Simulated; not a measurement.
ZrO$_{2}$:
Space group P2₁/c (No. 14); a = 5.128 Å, b = 5.212 Å, c = 5.296 Å, α = γ = 90.00°, β = 99.60°

```json
[
 {"atom": "Zr", "site": "4e", "symmetry": "1", "x": "0.2772", "y": "0.0433", "z": "0.2095"},
 {"atom": "O", "site": "4e", "symmetry": "1", "x": "0.0700", "y": "0.3366", "z": "0.3413"},
 {"atom": "O", "site": "4e", "symmetry": "1", "x": "0.5514", "y": "0.2577", "z": "0.0205"}
]
```

Relaxed with PBEsol.

### Question
Decompose the optical modes at the zone centre into irreducible representations, and say which are infrared and Raman allowed.

### Answer
Point group 2/m: Γ_opt = 9Ag + 8Au + 9Bg + 7Bu. Infrared: Au, Bu. Raman: Ag, Bg.

### Question
Assign frequencies (DFPT, PBEsol (plane waves, PAW); without the LO–TO term).

### Answer
Ag 107, Bg 168, Ag 174, Au 175, Ag 183, Bu 219, Bg 220, Au 238, Au 249, Bu 296, Ag 307, Bu 309, Bg 313, Bg 324, Ag 338, Au 341, Bu 349, Ag 375, Bg 377, Au 390, Bu 404, Ag 459, Au 468, Bu 475, Bg 480, Bg 525, Ag 536, Au 561, Bg 592, Ag 618, Au 626, Bu 703, Bg 736 cm⁻¹.

Subscripts of B labels follow the axes of the standard setting.

Space group P2_1/c. The cell was relaxed with PBEsol under the symmetry of its start; phonons on a q-mesh show no instability. The run is not spin-polarised.

Potentials: the earlier of the program's two PAW sets. The files were generated under PBE; for other functionals the program regenerates the frozen cores, and for LDA and PBEsol the local potential too.
